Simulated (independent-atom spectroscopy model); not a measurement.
# Angle-resolved photoemission from 2.7 nm LiF on InP

Model calculation of the angle-resolved photoelectron peak ratio of a uniform film on a substrate, with effective attenuation lengths from TPP-2M inelastic mean free paths (nominal band gaps) corrected for elastic scattering by the single-scattering albedo, Dirac-Hartree-Slater cross sections, magic-angle geometry in the dipole approximation. Angles are from the surface normal. Film LiF (2.51 g/cm³) on InP (4.81 g/cm³), photon energy 1486.7 eV, peaks F 1s (film) and In 3d5/2 (substrate).

Attenuation lengths: 2.99 nm for the film peak in the film, 3.74 nm for the substrate peak in the film and 1.98 nm in the substrate.

The ratio is R = R∞·[1 − exp(−d/(L_f cos θ))]/exp(−d/(L_s cos θ)), with L_f and L_s the first two lengths and R∞ = 1.500 the ratio of the bulk signals, which holds the third.

| emission angle (°) | film/substrate ratio |
| --- | --- |
| 0 | 1.83 |
| 10 | 1.87 |
| 20 | 1.99 |
| 30 | 2.23 |
| 40 | 2.66 |
| 45 | 3.00 |
| 50 | 3.47 |
| 55 | 4.18 |
